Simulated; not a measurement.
Sb$_{2}$TeO$_{2}$ in space group P-3m1 (No. 164; Sb on 2d, Te on 1b, O on 2d) at seven volumes, DFT-PBEsol with PAW potentials, shape and atoms relaxed at each. One row is withheld.

```
V (Å³/atom)  P (GPa)
-----------  -------
17.502         10.05
18.079          6.08
18.656          2.76
19.233          0.02
19.810         -2.29
20.387             ?
20.964         -5.64
```

### Question
Fit the shown pressures and predict the withheld one.

### Answer
Third-order Birch–Murnaghan: P = (3/2)B₀(x^(7/2) − x^(5/2))[1 + (3/4)(B′ − 4)(x − 1)] with x = (V₀/V)^(2/3). Least squares on the six rows gives V₀ = 19.236 Å³/atom, B₀ = 82.75 GPa, B′ = 5.35. At V = 20.387, x = 0.9620 and P = -4.12 GPa. The run itself gave -4.15 GPa.

The start of the workflow was typed in or built on a structure type; neither database checked (COD, Materials Project) lists it. Its standing as an ambient phase is unchecked. The PBEsol relaxation kept the symmetry of its start; whether a distortion lowers the energy is not shown. The volume moved by 21 % from the start of the relaxation. Spin–orbit coupling is left out wherever it is not named.

Potentials: the earlier of the program's two PAW sets. The files were generated under PBE; for other functionals the program regenerates the frozen cores, and for LDA and PBEsol the local potential too.
